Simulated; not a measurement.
A starting guess for SrO:

```xyz
2
Lattice="0.0000 2.5807 2.5807 2.5807 0.0000 2.5807 2.5807 2.5807 0.0000" Properties=species:S:1:pos:R:3 pbc="T T T"
Sr     0.0000     0.0000     0.0000
O      2.5807     2.5807     2.5807
```

Question: What pressure does the unnamed program at the PBEsol level (PAW) find here?

Answer: -2.0 GPa.

Question: Cell and atoms are relaxed under the start's symmetry. What changes?

Answer: The volume shrinks by 2.2 % and the energy changes by -2 meV/atom; space group Fm-3m. Structure at the end of this first relaxation, on an 8×8×8 k-mesh:
```xyz
2
Lattice="0.0000 2.5612 2.5612 2.5612 0.0000 2.5612 2.5612 2.5612 0.0000" Properties=species:S:1:pos:R:3 pbc="T T T"
Sr     0.0000     0.0000     0.0000
O      2.5612     2.5612     2.5612
```

The cell was relaxed with PBEsol under the symmetry of its start.

Potentials: the later of the program's two PAW sets.
